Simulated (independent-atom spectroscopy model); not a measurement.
**X-ray fluorescence of AlAs**

Material: AlAs, density 3.76 g/cm³ (nominal value). Simulated primary fluorescence of a thick homogeneous sample (Sherman equation, xraylib cascade cross sections); no secondary enhancement or detector response. Only a fixed set of main lines is modelled (Kα, Kβ; from Sc Lℓ, Lη, Lα, Lβ1-4,6,15, Lγ1-3; from Gd Mα and Mβ, which are rough), and Siegbahn partners within 80 eV are merged at their weighted mean. Lines under 1 keV or 0.3 % are left out.

Conditions: 17.479 keV photons, incidence 30°, take-off 60° from the surface.

| energy (keV) | assignment | relative intensity | depth (μm) |
| --- | --- | --- | --- |
| 10.532 | As Kα1,2 | 100.0 | 19 |
| 11.724 | As Kβ1,3 | 15.7 | 21 |
| 11.864 | As Kβ2 | 0.59 | 21 |

The depth is the 1/e sampling depth of each line in this geometry.

No peak is listed for Al: its lines are not excited, lie outside the range or fall under the cut.
